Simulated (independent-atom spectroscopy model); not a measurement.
KSm₂CuS₄: ion backscattering

Material: KSm₂CuS₄, density 4.667 g/cm³ (from a cell in the Crystallography Open Database). Simulated ion backscattering from a thin film (Rutherford cross sections with L'Ecuyer screening, mean atomic weights, no energy loss or resonances); ideal resolution, and atoms about as light as the ion give no peak.

Conditions: 3 MeV ⁷Li ions, scattering angle 170°.

| energy (keV) | assignment | relative intensity | kinematic factor | cross section (b/sr) |
| --- | --- | --- | --- | --- |
| 1241 | S | 12.3 | 0.4135 | 0.305 |
| 1460 | K | 4.5 | 0.4867 | 0.444 |
| 1932 | Cu | 10.8 | 0.6440 | 1.07 |
| 2492 | Sm | 100.0 | 0.8308 | 4.97 |

Question: How do the shares of the listed intensity compare with the atomic fractions?

Answer: Sm: 78.4 % of the intensity, 25.0 % of the atoms; S: 9.6 % of the intensity, 50.0 % of the atoms; Cu: 8.5 % of the intensity, 12.5 % of the atoms; K: 3.5 % of the intensity, 12.5 % of the atoms. The Rutherford cross section grows roughly as Z².
